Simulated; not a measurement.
NbB (CsCl type, space group No. 221), the unnamed program at the PBEsol level (PAW), all energies at zero smearing, with the estimated change up to a 700 eV cutoff added, with one set of potentials and settings (totals compare only within such a set). Cell of 2 atoms (1 Nb, 1 B): -4647.873 eV.

| element | reference phase | E (eV/atom) |
|---|---|---|
| Nb | Im-3m, 1 atoms in the cell | -4495.4840 |
| B | R-3m, 12 atoms in the cell | -152.6704 |

Formation energy per atom, worked out: (-4647.873 − 1×(-4495.4840) − 1×(-152.6704))/2 = 0.141 eV/atom (14 kJ per mol of atoms), at 0 K, without zero-point energy or fitted corrections.

Space group Pm-3m (CsCl type). The cell is a constructed one: a structure type filled with these elements; neither database checked (COD, Materials Project) lists it. COD files the formula under space group No. 63. Its standing as an ambient phase is unchecked. The cell was relaxed with PBEsol under the symmetry of its start. At this level the phase is mechanically unstable. The run is not spin-polarised. The references are the lowest solids computed at this level, not always the standard phases.

Potentials: the earlier of the program's two PAW sets. The files were generated under PBE; for other functionals the program regenerates the frozen cores, and for LDA and PBEsol the local potential too.
